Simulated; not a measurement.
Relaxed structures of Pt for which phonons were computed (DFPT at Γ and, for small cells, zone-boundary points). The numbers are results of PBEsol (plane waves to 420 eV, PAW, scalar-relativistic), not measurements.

| structure | E − E(Fm-3m, cF4, fcc (Cu type)) (eV/atom) | V (Å³/atom) |
|---|---|---|
| Fm-3m, cF4, fcc (Cu type) | 0.00 | 15.04 |
| P6₃/mmc, hP4 | 0.10 | 15.62 |
| R-3m, hR3, AFLOW prototype A_hR3_166_ac (C19, as in Sm) | 0.04 | 15.10 |
| P6₃/mmc, hP4, AFLOW prototype A_hP4_194_ac (A3', as in La) | 0.03 | 15.08 |
| Im-3m, cI2, bcc (W type) | 0.11 | 15.21 |
| P6/mmm, hP3 | 0.17 | 15.39 |
| I4₁/amd, tI4, AFLOW prototype A_tI4_141_a (A5, as in Sn) | 0.35 | 16.46 |
| P6₃/mmc, hP2, hcp (Mg type) | 0.07 | 15.14 |

**Question.** Which of them are dynamically unstable at the sampled points?

**Answer.** 
- Fm-3m, cF4, fcc (Cu type): nothing beyond 15i cm⁻¹
- P6₃/mmc, hP4: nothing beyond 15i cm⁻¹
- R-3m, hR3, AFLOW prototype A_hR3_166_ac (C19, as in Sm): nothing beyond 15i cm⁻¹
- P6₃/mmc, hP4, AFLOW prototype A_hP4_194_ac (A3', as in La): nothing beyond 15i cm⁻¹
- Im-3m, cI2, bcc (W type): weakly unstable, which may be the coarse k-mesh's doing, lowest mode about 50i cm⁻¹
- P6/mmm, hP3: unstable, lowest mode about 60i cm⁻¹
- I4₁/amd, tI4, AFLOW prototype A_tI4_141_a (A5, as in Sn): unstable, lowest mode about 65i cm⁻¹
- P6₃/mmc, hP2, hcp (Mg type): weakly unstable, which may be the coarse k-mesh's doing, lowest mode about 20i cm⁻¹

Probably no minimum, since a slightly shaken restart fell lower: R-3m, hR3, AFLOW prototype A_hR3_166_ac (C19, as in Sm) (by 0.03 eV/atom, to I4/mmm); P6/mmm, hP3 (by 0.15 eV/atom, to I4/mmm). Each run could gain symmetry but not lose that of its start, so entries can be saddle points. From databases, or of a type measured for this composition: Fm-3m, cF4, fcc (Cu type); P6₃/mmc, hP2, hcp (Mg type); the others are generated cells (placed on structure types, drawn at random, substituted or restacked) that were not matched to a known phase here. Energies are at zero temperature and pressure, without zero-point motion. Each cell has its own k-point mesh; energy differences are given only to the digits this allows. No spin polarisation in the result.
